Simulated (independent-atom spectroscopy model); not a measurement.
Calculated: specular X-ray reflectivity by Parratt recursion with Névot-Croce roughness and Henke factors; no beam divergence or background; θ is the grazing angle of incidence, not 2θ. Photon energy 6930.3 eV (λ = 1.7890 Å).

Problem. A film of V lies on Si (density 2.33 g/cm³, roughness 1 nm). What thickness, density and surface roughness give this curve?

| θ (°) | log₁₀ R |
| --- | --- |
| 0.07 | -0.02 |
| 0.09 | -0.03 |
| 0.11 | -0.03 |
| 0.13 | -0.04 |
| 0.15 | -0.05 |
| 0.17 | -0.05 |
| 0.19 | -0.06 |
| 0.21 | -0.07 |
| 0.23 | -0.08 |
| 0.25 | -0.09 |
| 0.27 | -0.10 |
| 0.29 | -0.12 |
| 0.31 | -0.14 |
| 0.33 | -0.17 |
| 0.35 | -0.22 |
| 0.37 | -0.31 |
| 0.39 | -0.48 |
| 0.41 | -0.66 |
| 0.43 | -0.86 |
| 0.45 | -1.05 |
| 0.47 | -1.07 |
| 0.49 | -1.25 |
| 0.51 | -1.48 |
| 0.53 | -1.44 |
| 0.55 | -1.45 |
| 0.57 | -1.67 |
| 0.59 | -1.88 |
| 0.61 | -1.78 |
| 0.63 | -1.74 |
| 0.65 | -1.90 |
| 0.67 | -2.16 |
| 0.69 | -2.15 |
| 0.71 | -2.02 |
| 0.73 | -2.05 |
| 0.75 | -2.27 |
| 0.77 | -2.48 |
| 0.79 | -2.37 |
| 0.81 | -2.26 |
| 0.83 | -2.33 |
| 0.85 | -2.55 |
| 0.87 | -2.71 |
| 0.89 | -2.60 |
| 0.91 | -2.50 |
| 0.93 | -2.56 |
| 0.95 | -2.77 |
| 0.97 | -2.92 |
| 0.99 | -2.81 |
| 1.01 | -2.71 |
| 1.03 | -2.75 |
| 1.05 | -2.93 |
| 1.07 | -3.09 |
| 1.09 | -3.02 |
| 1.11 | -2.92 |
| 1.13 | -2.93 |
| 1.15 | -3.07 |
| 1.17 | -3.23 |
| 1.19 | -3.21 |
| 1.21 | -3.11 |
| 1.23 | -3.10 |
| 1.25 | -3.20 |

Solution. The curve was made with thickness 46.2 nm, density 5.86 g/cm³ and roughness 0.17 nm. In a fit the fringe spacing fixes the thickness, the fringe contrast, and the critical angle where the film's is the higher one, the density, and the decay at high angle the roughness. Three successive clear minima on this grid, from 0.97° to 1.17°, give λ/(2Δsin θ) ≈ 51 nm without a refraction correction.
